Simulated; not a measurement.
Input:

Input:
```yaml
crystal:
  lattice:
    - [3.1387142361, 0.0, 0.0]
    - [-1.5693571181, 2.7182062637, 0.0]
    - [0.0, 0.0, 6.8975358786]
  atoms:
    - { symbol: Ta, position: [0.3333333333, 0.6666666667, 0.7273118803] }
    - { symbol: Ta, position: [0.3333333333, 0.6666666667, 0.2726881197] }
    - { symbol: Si, position: [0.0, 0.0, 0.0] }
    - { symbol: B, position: [0.0, 0.0, 0.5] }
    - { symbol: B, position: [0.6666666667, 0.3333333333, 0.5] }
kpoints:
  mp_grid: { grid: [15, 15, 6] }
basis: { xc_grid: 2 }
hamiltonian:
  xc: pbesol
  pseudopotentials: { paw: { folder: ./paw }, kind: paw }
scf:
  occupations: { method: gaussian, width: 0.05 }
relax:
  f_tol: 0.002
  max_steps: 60
  cell: { stress_tol: 0.03 }
output: { eigenvalues: true }
```

Output (shortened):

```
Pseudopotential: Ta, paw, valence charge 13
Pseudopotential: Si, paw, valence charge 4
Pseudopotential: B, paw, valence charge 3
Functional definition: PBEsol
Crystal: 5 atoms, lattice volume = 58.848 Å³
Basis set: ecut = 420 eV, 1163 PW (Γ), exchange–correlation on 48×48×96 points (8 copies of the dense FFT grid, shifted against one another)
Bands: 23, of which v1, the nominal top of the filled ones, is band 18 counted from 1 (17 counted from 0)
Symmetry: 12 space group operations
Space group: P-6m2 (ITA 187), of the structure as read, at distance tolerance 3.9e-5 Å
k-points: 108 of 1350 (time reversal used)
SCF iter   1: F=—  HF=-20545.897291 eV  |F-HF|=—  |Δ(HF+E_count)|=         —  Δρ=5.32e-2  dr2=3.75e0  ethr=3.10e-3  ⟨swp⟩=6.1  Hψ=12689  notcnv=0
preconditioner: auto → Kerker (q_TF=auto, 2.514 Å⁻¹)
SCF iter   2: F=—  HF=-20545.203831 eV  |F-HF|=—  |Δ(HF+E_count)|=   6.93e-1  Δρ=2.67e-2  dr2=9.58e-1  ethr=3.10e-3  ⟨swp⟩=2.3  Hψ=4604  notcnv=0  defer=80
SCF iter   3: F=—  HF=-20544.997369 eV  |F-HF|=—  |Δ(HF+E_count)|=   2.06e-1  Δρ=4.87e-3  dr2=2.63e-2  ethr=2.66e-3  ⟨swp⟩=2.2  Hψ=3936  notcnv=0  defer=80
SCF iter   4: F=—  HF=-20544.992513 eV  |F-HF|=—  |Δ(HF+E_count)|=   4.86e-3  Δρ=7.17e-4  dr2=3.49e-4  ethr=7.30e-5  ⟨swp⟩=1.8  Hψ=3576  notcnv=0  defer=77
SCF iter   5: F=—  HF=-20544.992436 eV  |F-HF|=—  |Δ(HF+E_count)|=   7.76e-5  Δρ=1.94e-4  dr2=4.06e-5  ethr=9.69e-7  ⟨swp⟩=2.0  Hψ=3356  notcnv=0  defer=77
SCF iter   6: F=—  HF=-20544.992414 eV  |F-HF|=—  |Δ(HF+E_count)|=   2.17e-5  Δρ=5.09e-5  dr2=1.85e-6  ethr=1.13e-7  ⟨swp⟩=2.0  Hψ=3329  notcnv=0  defer=77
SCF iter   7: F=-20544.992413 eV  HF=-20544.992413 eV  |F-HF|=1.37e-8  |Δ(HF+E_count)|=   4.92e-7  Δρ=4.87e-6  dr2=1.95e-8  ethr=2.78e-10  ⟨swp⟩=8.3  Hψ=12627  notcnv=0
SCF 1 converged in 7 iterations: F = -20544.992413 eV  dr2 = 1.95e-8
relax step   1: F+E_penalty+E_count = -20544.99241334 eV  Δ(F+E_penalty+E_count) = +0.000e0 eV  max|allowed force component| = 2.675e-2 eV/Å  Δτ_max = 0.0000 Å  P = -0.016 GPa  Ω = 58.848 Å³  (7 SCF iters, dr2 threshold 1.00e-7 eV, accepted)
Crystal: 5 atoms, lattice volume = 58.870 Å³
iter 1 solved again at ethr=2.29e-6 eV; its pass at ethr=3.10e-3 eV (dr2=8.23e-4 eV) is discarded
SCF iter   1: F=—  HF=-20544.993061 eV  |F-HF|=—  |Δ(HF+E_count)|=         —  Δρ=6.53e-4  dr2=8.51e-4  ethr=2.29e-6  ⟨swp⟩=2.1  Hψ=13386  notcnv=0
preconditioner: auto → Kerker (q_TF=auto, 2.514 Å⁻¹)
SCF iter   2: F=—  HF=-20544.992947 eV  |F-HF|=—  |Δ(HF+E_count)|=   1.14e-4  Δρ=3.63e-4  dr2=2.74e-4  ethr=2.29e-6  ⟨swp⟩=1.2  Hψ=2507  notcnv=0
SCF iter   3: F=—  HF=-20544.992878 eV  |F-HF|=—  |Δ(HF+E_count)|=   6.86e-5  Δρ=4.87e-5  dr2=3.52e-6  ethr=7.61e-7  ⟨swp⟩=2.0  Hψ=3058  notcnv=0
SCF iter   4: F=-20544.992877 eV  HF=-20544.992877 eV  |F-HF|=4.01e-8  |Δ(HF+E_count)|=   1.28e-6  Δρ=1.30e-5  dr2=8.90e-8  ethr=1.39e-9  ⟨swp⟩=7.0  Hψ=11292  notcnv=0
SCF 2 converged in 4 iterations: F = -20544.992877 eV  dr2 = 8.90e-8
relax step   2: F+E_penalty+E_count = -20544.99287690 eV  Δ(F+E_penalty+E_count) = -4.636e-4 eV  max|allowed force component| = 1.151e-2 eV/Å  Δτ_max = 0.0020 Å  P = -0.155 GPa  Ω = 58.870 Å³  energy of the carried Pulay correction = -1.003e-5 eV  (4 SCF …
Crystal: 5 atoms, lattice volume = 58.836 Å³
iter 1 solved again at ethr=9.01e-8 eV; its pass at ethr=3.10e-3 eV (dr2=3.24e-5 eV) is discarded
SCF iter   1: F=—  HF=-20544.992945 eV  |F-HF|=—  |Δ(HF+E_count)|=         —  Δρ=1.14e-4  dr2=3.30e-5  ethr=9.01e-8  ⟨swp⟩=2.1  Hψ=13023  notcnv=0
preconditioner: auto → Kerker (q_TF=auto, 2.514 Å⁻¹)
SCF iter   2: F=—  HF=-20544.992931 eV  |F-HF|=—  |Δ(HF+E_count)|=   1.35e-5  Δρ=6.59e-5  dr2=1.20e-5  ethr=9.01e-8  ⟨swp⟩=1.1  Hψ=2496  notcnv=0
SCF iter   3: F=-20544.992929 eV  HF=-20544.992929 eV  |F-HF|=1.38e-7  |Δ(HF+E_count)|=   2.38e-6  Δρ=1.09e-5  dr2=1.79e-7  ethr=6.19e-10  ⟨swp⟩=4.6  Hψ=11280  notcnv=0
SCF 3 converged in 3 iterations: F = -20544.992929 eV  dr2 = 1.79e-7
relax step   3: F+E_penalty+E_count = -20544.99292866 eV  Δ(F+E_penalty+E_count) = -5.176e-5 eV  max|allowed force component| = 8.268e-4 eV/Å  Δτ_max = 0.0003 Å  P = +0.015 GPa  Ω = 58.836 Å³  energy of the carried Pulay correction = +5.242e-6 eV  (3 SCF …
Crystal: 5 atoms, lattice volume = 58.836 Å³
iter 1 solved again at ethr=6.86e-9 eV; its pass at ethr=3.10e-3 eV (dr2=2.47e-6 eV) is discarded
SCF iter   1: F=—  HF=-20544.992939 eV  |F-HF|=—  |Δ(HF+E_count)|=         —  Δρ=1.22e-5  dr2=1.80e-7  ethr=6.86e-9  ⟨swp⟩=3.9  Hψ=20327  notcnv=0
preconditioner: auto → Kerker (q_TF=auto, 2.514 Å⁻¹)
SCF iter   2: F=—  HF=-20544.992930 eV  |F-HF|=—  |Δ(HF+E_count)|=   9.54e-6  Δρ=7.93e-6  dr2=8.34e-8  ethr=5.01e-10  ⟨swp⟩=1.1  Hψ=2495  notcnv=0
SCF iter   3: F=—  HF=-20544.992930 eV  |F-HF|=—  |Δ(HF+E_count)|=   1.86e-8  Δρ=1.01e-6  dr2=5.18e-10  ethr=2.32e-10  ⟨swp⟩=2.1  Hψ=3265  notcnv=0
SCF iter   4: F=—  HF=-20544.992930 eV  |F-HF|=—  |Δ(HF+E_count)|=  6.55e-11  Δρ=2.56e-7  dr2=2.83e-11  ethr=1.44e-12  ⟨swp⟩=2.0  Hψ=3516  notcnv=0
SCF iter   5: F=-20544.992930 eV  HF=-20544.992930 eV  |F-HF|=7.28e-12  |Δ(HF+E_count)|=  1.09e-11  Δρ=4.61e-8  dr2=2.12e-12  ethr=1.00e-12  ⟨swp⟩=6.5  Hψ=11273  notcnv=0
SCF 4 converged in 5 iterations: F = -20544.992930 eV  dr2 = 2.12e-12
relax step   4: F+E_penalty+E_count = -20544.99292960 eV  Δ(F+E_penalty+E_count) = -9.373e-7 eV  max|allowed force component| = 1.418e-3 eV/Å  Δτ_max = 0.0000 Å  P = +0.016 GPa  Ω = 58.836 Å³  stress off target by 2.28e-2 GPa  SCF on the basis re-selected at …
basis re-selected at this cell: Δ(F+E_penalty+E_count) = -9.373e-7 eV, ΔP = +0.001 GPa vs the last step
the relaxation is at rest under the 12 symmetry operations that the run kept from its start: a minimum is not shown …
SCF converged after 5 iterations
Stability not checked: this state was not tested for a lower state beside it, because too few of the mixer's solves of this state at the end of the SCF gave a …
Free energy (F): -20544.992930 eV
Harris-Foulkes:  -20544.992930 eV  (|F-HF|=7.28e-12)
Internal energy: -20544.990903 eV  (E = F + TS)
E sigma→0 (E₀):  -20544.991916 eV
Entropy (-TS):   -0.002027 eV (-0.405 meV/atom)
Fermi energy:    16.941955 eV
--- Per-component energies (eV) ---
  E_band       = -177.055638
  E_kinetic    = 935.449220
  E_local      = -1453.711736  (includes V_loc(G=0)·N_el)
  E_nonlocal   = 20.571791
  E_hartree    = 568.357711
  E_xc         = -764.103915
  E_vxc        = -598.743540  (∫ρ·V_xc dr)
  E_paw        = -17010.941220  (= ΣΔE_a)
  E_vpaw       = -217.337019  (= ΣTr[D̂ρ^β])
  E_aug_tail   = 0.000234  (compensation charges beyond the density's cutoff)
  E_ewald      = -2841.101394
  E_core_change = 0.488408  (= ΣΔE_core)
  E_smearing   = -0.002027  (= −TS)
  E_closure    = 0.000000  (closes the sum)
  Σ components = -20544.992930   (vs F -20544.992930, Δ=0.00e0)
  [band-id]    e_kinetic+e_local+e_nonlocal+2·e_hartree+e_vxc+e_vpaw+e_augmentation_tail = -177.055630   (vs E_band -177.055638, Δ=8.57e-6)
--- Forces (eV/Å), atoms counted from 1 ---
  atom   1  Ta     0.00000000     0.00000000     0.00141838
  atom   2  Ta     0.00000000     0.00000000    -0.00141838
  atom   3  Si     0.00000000     0.00000000     0.00000000
  atom   4  B      0.00000000     0.00000000     0.00000000
  atom   5  B      0.00000000     0.00000000     0.00000000
  max |Σ_I F_I| component: 3.24e-17 eV/Å
--- Stress (GPa, compression-positive) ---
        0.012574       0.000000       0.000000
        0.000000       0.012574       0.000000
        0.000000       0.000000       0.022783
  P = ⅓ Tr σ = 0.0160 GPa (0.160 kbar)
--- Band table (eV; the first three rows and the last of 108) ---
  k-point 0: bands = ["-50.8675", "-50.8579", "-17.7425", "-17.4716", "-17.1746", "-17.1746", "-17.1510", "-17.1510", "3.2128", "7.0168", "8.3915", "13.2028", "13.3374", "13.3374", "15.3776", "16.1816", "16.1816", "16.7006", "16.7006", "18.7545", "19.0697", "19.0697", "19.4443"]
  k-point 1: bands = ["-50.8674", "-50.8580", "-17.7346", "-17.4800", "-17.1741", "-17.1741", "-17.1515", "-17.1515", "3.2732", "6.6210", "8.8938", "12.9254", "13.3456", "13.3456", "15.5356", "16.2378", "16.2378", "16.6314", "16.6314", "18.5048", "19.0879", "19.0879", "19.3171"]
  k-point 2: bands = ["-50.8670", "-50.8583", "-17.7169", "-17.4987", "-17.1732", "-17.1732", "-17.1524", "-17.1524", "3.4100", "6.0842", "9.7413", "12.2923", "13.3626", "13.3626", "15.8694", "16.3607", "16.3607", "16.5132", "16.5132", "17.9940", "18.7271", "18.7271", "19.5086"]
  k-point 107: bands = ["-50.8300", "-50.8219", "-17.5855", "-17.5650", "-17.5551", "-17.5360", "-17.5248", "-17.4031", "7.3871", "7.3934", "9.4309", "10.0803", "12.4848", "13.0056", "13.2778", "13.3062", "13.4969", "15.5243", "18.9647", "20.4430", "20.4790", …
--- Relaxed structure (3 steps of the walk, 3 accepted, 1 SCFs on fresh bases) ---
  F+E_penalty+E_count = -20544.99292960 eV   max|allowed force component| = 1.418e-3 eV/Å   (the final SCF, on the basis selected at the relaxed cell)
  cell:  # Å, volume = 58.8357 Å³
    - [3.1343426419995155, 2.8827159227074194e-11, 0.0]
    - [-1.5671713210247231, 2.7144203521220014, 0.0]
    - [-1.5274248090881418e-19, 0.0, 6.915397442779802]
  atoms:
    - { symbol: Ta, position: [0.33333333333333337, 0.6666666666666667, 0.7269777926549029] }
    - { symbol: Ta, position: [0.33333333333333337, 0.6666666666666667, 0.27302220734509713] }
    - { symbol: Si, position: [-1.4802973661453345e-17, -2.368475786026406e-17, 0.0] }
    - { symbol: B, position: [-1.4802973661453348e-17, -2.368475786026406e-17, 0.5] }
    - { symbol: B, position: [0.6666666666666669, 0.33333333333333337, 0.5] }
```

Cost: around 80 core-seconds (rough) on shared cores.

The start of the workflow was typed in or built on a structure type; neither database checked (COD, Materials Project) lists it. Its standing as an ambient phase is unchecked. The cell was relaxed with PBEsol under the symmetry of its start; whether a distortion lowers the energy is not shown. The run is not spin-polarised. Scalar-relativistic: spin–orbit coupling is off unless named, which matters more the heavier the elements.

Potentials: the earlier of the program's two PAW sets. The files were generated under PBE; for other functionals the program regenerates the frozen cores, and for LDA and PBEsol the local potential too.

The program is a plane-wave DFT code.
